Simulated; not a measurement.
# Th₃Pa

Computed with an electronic-structure code (plane waves, PAW, 420 eV cutoff): PBEsol, scalar-relativistic, collinear spin, Γ-centred 6×6×6 mesh, 0.05 eV Gaussian smearing; PAW files: the program's generated set soft_2.

```xyz
4
Lattice="4.8475 0.0000 0.0000 0.0000 4.8475 0.0000 0.0000 0.0000 4.8475" Properties=species:S:1:pos:R:3 pbc="T T T"
Pa    0.0000    0.0000    0.0000
Th    0.0000    2.4238    2.4238
Th    2.4238    0.0000    2.4238
Th    2.4238    2.4238    0.0000
```

The chain of runs began from a structure of the Materials Project database, expanded in volume; all values here are this work's own. Such entries can be computed or ordered models and not known phases.

Magnetic state: non-magnetic, site spin moments none.

Task: Which orbitals carry the states at the Fermi level, and how many states are there?

Result: Within 0.1 eV of it: Pa 5f 33 %, Th 6d 25 %, Th 5f 22 % (shares among the projected shells; no valence p shell of Pa is among them; no valence p shell of Th is among them). The density of states at the Fermi level is about 5.5 states/eV per cell, averaged over 0.3 eV.

Density of states (tetrahedra, averaged over 0.4 eV; states/eV per cell of 4 atoms; energy in eV from the Fermi level):

| E (eV) | DOS |
| --- | --- |
| -4.85 | 0.0 |
| -4.45 | 0.1 |
| -4.05 | 0.2 |
| -3.65 | 0.3 |
| -3.25 | 1.1 |
| -2.85 | 3.1 |
| -2.45 | 5.6 |
| -2.05 | 7.0 |
| -1.65 | 5.1 |
| -1.25 | 3.4 |
| -0.85 | 6.3 |
| -0.45 | 6.6 |
| -0.05 | 5.4 |
| 0.35 | 7.3 |
| 0.75 | 14.6 |
| 1.15 | 12.7 |

With 49 valence electrons in the calculation's cell and no magnetic order, the bands, two electrons each, can't all be full or empty: band theory demands a metal. (Only strong correlation, outside this picture, could make a Mott insulator of it.)

Scalar-relativistic only: spin–orbit splittings of the heavy atoms' levels are missing. The starting moments died out; a magnetic state reached from other starts isn't excluded.

Run time: the run behind this (4 atoms in its input, 2 SCF iterations) needed 8.9 s of wall time on 4 threads (processor not recorded). The program was a development build.
